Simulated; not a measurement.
**Two states of FeSb**

```
Fe Sb
1.0
     5.58622    2.79311    2.79311
     2.79311    5.58622    2.79311
     2.79311    2.79311    5.58622
Fe Sb
2 2
Direct
  0.00000 0.00000 0.00000
  0.50000 0.50000 0.50000
  0.25000 0.25000 0.25000
  0.75000 0.75000 0.75000
```

Level: r2SCAN; 500 eV; 6×6×6 Γ-centred mesh; fermi-dirac occupations (width 0.1 eV); the program, fixed geometry.

State A: Fe1 up, Fe2 down (collinear spin). State B: Fe1 up, Fe2 up (collinear spin).

Question: Which state is lower, and how do they differ?

Answer: State A is lower by 22.1 meV an atom at zero smearing; in free energy at this smearing B lies +23.3 meV an atom from A.

```csv
state,free energy (meV/atom),largest moment in a small sphere (μB),net moment (μB/cell),gap on mesh (eV),pressure (GPa),largest force (eV/Å)
A,0.0,3.28,0.00,metal,-1.9,0.00
B,23.3,3.13,6.09,metal,-4.3,0.03
```

Origin: a known structure type with other elements, at an estimated volume, so it need not be a known compound. Caveats: the k mesh is coarse if the cell is a metal.

Cost: of two timed runs behind this (inputs of 4 atoms), the shorter needed 2.7 min of wall time and the longer 17 min, on one thread (processor not recorded). The program was a development build.
